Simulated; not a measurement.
ZnS (zinc blende), relaxed and computed with several functionals (plane waves, PAW).

```json
[
 {"functional": "LDA", "a (Å)": "5.297", "gap (eV)": "2.12", "B₀ by P(V) fit (GPa)": "86.4"},
 {"functional": "HSE06", "a (Å)": "___", "gap (eV)": "___", "B₀ by P(V) fit (GPa)": "___"},
 {"functional": "PBE", "a (Å)": "5.444", "gap (eV)": "2.01", "B₀ by P(V) fit (GPa)": "69.5"}
]
```

**Question.** What belongs in the gaps?

**Answer.** 
- HSE06, a (Å): 5.425
- HSE06, gap (eV): 3.28
- HSE06, B₀ by P(V) fit (GPa): 75.0

All cells were relaxed under the symmetry of their starts (and spin orders); stability against distortions was not tested throughout.

Potentials: the earlier of the program's two PAW sets. The files were generated under PBE; for other functionals the program regenerates the frozen cores, and for LDA and PBEsol the local potential too.

The program is a plane-wave DFT code.
